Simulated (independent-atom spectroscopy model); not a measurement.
# Li₄Co₃OF₁₁: ion backscattering

Material: Li₄Co₃OF₁₁, density 3.502 g/cm³ (from a DFT-relaxed cell). Calculated for a thin film: kinematic factor at the mean atomic weight, Rutherford cross section in the laboratory frame with L'Ecuyer screening, area = atoms × cross section. Energy loss, isotope splitting and nuclear resonances are left out, resolution is ideal, and atoms about as light as the ion give no peak.

Conditions: 2 MeV ⁴He ions, scattering angle 165°.

```tsv
energy (keV)	assignment	relative intensity	kinematic factor	cross section (b/sr)
150	Li	0.76	0.0750	0.00550
732	O	2.6	0.3659	0.0757
862	F	37.8	0.4312	0.0994
1531	Co	100.0	0.7653	0.965
```

Question: How do the shares of the listed intensity compare with the atomic fractions?

Answer: Co: 70.9 % of the intensity, 15.8 % of the atoms; F: 26.8 % of the intensity, 57.9 % of the atoms; O: 1.9 % of the intensity, 5.3 % of the atoms; Li: 0.5 % of the intensity, 21.1 % of the atoms. The Rutherford cross section grows roughly as Z².
